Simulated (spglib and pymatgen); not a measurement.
## TiPt₃: a form to analyse

TiPt3: cubic, a = 3.9245 Å, b = 3.9245 Å, c = 3.9245 Å, α = 90.00°, β = 90.00°, γ = 90.00°.

**Question.** Give the spacings of the planes (2 -2 1) and (-2 3 0) and the angle between them.

**Answer.** d(2 -2 1) = 1.308 Å, d(-2 3 0) = 1.088 Å, angle between normals 157.6°; both lie in the zone [-3 -2 2].

**Question.** Give the spacings of the planes (-1 2 0) and (102) and the angle between them.

**Answer.** d(-1 2 0) = 1.755 Å, d(102) = 1.755 Å, angle between normals 101.5°; both lie in the zone [2 1 -1].

**Question.** Compute d for (130) and (1 2 -2) and their interplanar angle.

**Answer.** d(130) = 1.241 Å, d(1 2 -2) = 1.308 Å, angle between normals 42.5°; both lie in the zone [-6 2 -1].

Coordinates from mp-12107 of the Materials Project (computed, not measured). Analysis: spglib and pymatgen, 0.01 Å.
